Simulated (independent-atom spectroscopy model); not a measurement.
k-ratios are calculated against notional pure-element standards by Monte Carlo with 8000 tracks; absorption is included, secondary fluorescence is not, and H to Be give no line.

Question: At 25 keV and take-off angle 40° a compound of density 10.873 g/cm³ gives the k-ratios Eu Lα 0.305, In Lα 0.183, Pt Mα 0.288. It holds only these elements. What is its simplest formula?

Answer: The composition follows by iterating the matrix correction: EuInPt, with mass fractions Eu 32.9 %, In 24.9 %, Pt 42.2 %. The matrix corrections, mass fraction over k-ratio, are Eu 1.08, In 1.36, Pt 1.47; the escaping fractions of the generated X-rays are Eu 0.81, In 0.55, Pt 0.40.

Run: 0.81 s of CPU time on 1 thread of Intel(R) Xeon(R) Processor @ 2.60GHz (shared host), peak memory 0.87 GiB. The time includes the standards where they had not yet been cached.
